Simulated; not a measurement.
Data sheet: MgSe (DFT)

MgSe:
```
CELL_PARAMETERS angstrom
      4.22287     0.00000     0.00000
     -2.11143     3.65711     0.00000
      0.00000     0.00000     6.81467
ATOMIC_POSITIONS crystal
  Mg 0.66667 0.33333 0.49813
  Mg 0.33333 0.66667 0.99813
  Se 0.66667 0.33333 0.87687
  Se 0.33333 0.66667 0.37687
```

Space group P6_3mc (No. 186), wurtzite; conventional cell a = b = 4.223 Å, c = 6.815 Å, α = β = 90.00°, γ = 120.00°.

Method: r²SCAN in a plane-wave PAW code. Geometry: relaxed at this level of theory. Other levels are named where they apply.

**Cell and energy**

- Volume per atom = 26.31 Å³
- Density = 3.26 g/cm³
- Formation energy from the elements (no fitted shifts) = -1.47 eV/atom

**Electronic structure**

* **Band gap**: 3.35 eV (direct)
* **Valence-band maximum**: at Γ
* **Conduction-band minimum**: at Γ
* **Electron effective mass**: 0.21, 0.22, 0.22 mₑ (principal values)
* **Electron effective mass with spin–orbit coupling**: 0.21, 0.22, 0.22 mₑ (principal values)
* **Hole effective mass**: 0.21, 3.2, 3.2 mₑ (principal values)
* **HSE06 gap on the r²SCAN cell**: 3.63 eV
* **Gap with spin–orbit coupling**: 3.25 eV

**Mechanics**

- Bulk modulus (Birch–Murnaghan fit): 49.5 GPa
- Pressure derivative B′: 4.0
- Elastic constants (relaxed ions, GPa): C11 = 74.7, C12 = 40.9, C13 = 34.5, C33 = 76.6, C44 = 15.9
- Mechanical stability: stable (all eigenvalues of C positive)
- Hill bulk and shear moduli: 49.5 and 17.4 GPa
- Young's modulus: 46.7 GPa
- Poisson's ratio: 0.34
- Debye temperature from the elastic constants: 260 K
- Piezoelectric stress constants (proper, relaxed ions, C/m²): e15 = e24 = -0.15, e31 = e32 = -0.19, e33 = 0.44

**Dielectric response**

Electronic dielectric constant ε∞ (DFPT): 4.20 (xx = yy), 4.30 (zz)
Static dielectric constant ε0 (ions relaxed, cell fixed): 6.56 (xx = yy), 7.07 (zz)
Born charges (a third of the trace): Mg +1.91, Se -1.91 e

**Phonons**

* **Highest zone-centre frequency (without LO–TO term)**: 296 cm⁻¹
* **Zone-centre stability**: no imaginary mode at Γ

**Charges**

- Bader charges = Mg +1.65, Se -1.65 e

The first step of the workflow began from a Materials Project structure, measured or hypothetical; the Crystallography Open Database copy checked does not list it. COD files the formula under space group No. 225. Its standing as an ambient phase is unchecked. The cell was relaxed with r²SCAN under the symmetry of its start. Signs of piezoelectric constants follow the polarity of the cell as given. The references are the lowest solids computed at this level, not always the standard phases. Spin–orbit coupling is left out wherever it is not named.

Potentials: the earlier of the program's two PAW sets. The files were generated under PBE; for other functionals the program regenerates the frozen cores, and for LDA and PBEsol the local potential too.
